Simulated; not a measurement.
ZrB$_{2}$:
Space group I4/mmm (No. 139); a = b = 3.424 Å, c = 6.278 Å, α = β = γ = 90.00°

```tsv
atom	site	symmetry	x	y	z
Zr	2a	4/mmm	0.0000	0.0000	0.0000
B	4e	4mm	0.0000	0.0000	0.3758
```
(The calculation used a cell of 3 atoms; values per cell refer to that cell.)

Relaxed with PBEsol.

Task: Decompose the optical modes at the zone centre into irreducible representations, and say which are infrared and Raman allowed.

Result: Point group 4/mmm: Γ_opt = A1g + A2u + Eg + Eu. Infrared: A2u, Eu. Raman: A1g, Eg.

Task: Assign frequencies (DFPT, plane-wave PAW PBEsol).

Result: Eg 353, Eu 391, A2u 456, A1g 1095 cm⁻¹.

A made-up cell: these elements were put on the sites of a structure type; neither database checked (COD, Materials Project) lists it. It is not the phase usual at ambient conditions (space group No. 191). The cell was relaxed with PBEsol under the symmetry of its start; of distortions, only those at the zone centre were tested. No spin polarisation was allowed. As this level gives no gap, phonon frequencies hold no LO–TO term and depend on the k-mesh and smearing (Fermi–Dirac, 0.1 eV here).

Potentials: the earlier of the program's two PAW sets. The files were generated under PBE; for other functionals the program regenerates the frozen cores, and for LDA and PBEsol the local potential too.
